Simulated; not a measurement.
With r²SCAN (plane waves, PAW), InP in the NiAs type structure (P6_3/mmc) relaxes to a = 3.855 Å, c = 6.551 Å. P has 6 nearest neighbours from 2.76 Å (trigonal prismatic). Its formation energy from the elements is -0.038 eV/atom, with no fitted shifts.

Electronic character: metallic (no gap). Gap from r²SCAN with spin–orbit coupling: none (metallic).

An equation-of-state fit gives a bulk modulus of 820 kbar. The relaxed-ion elastic constants in GPa are C11 = 120, C12 = 69.8, C13 = 48.4, C33 = 174, C44 = 15.7. The elastic constants imply a Debye temperature near 253 K. Bader charges are In +1.00, P -1.00 e.

The start of the workflow was typed in or built on a structure type; neither database checked (COD, Materials Project) lists it. It is not the phase usual at ambient conditions (space group No. 216). Symmetry was held in the r²SCAN relaxation; whether a distortion lowers the energy is not shown. As this level gives no gap, shear constants depend on the k-mesh and smearing (Fermi–Dirac, 0.1 eV here). The references are the lowest solids computed at this level, not always the standard phases. Scalar-relativistic: spin–orbit coupling is off unless named, which matters more the heavier the elements.

Potentials: the later of the program's two PAW sets.
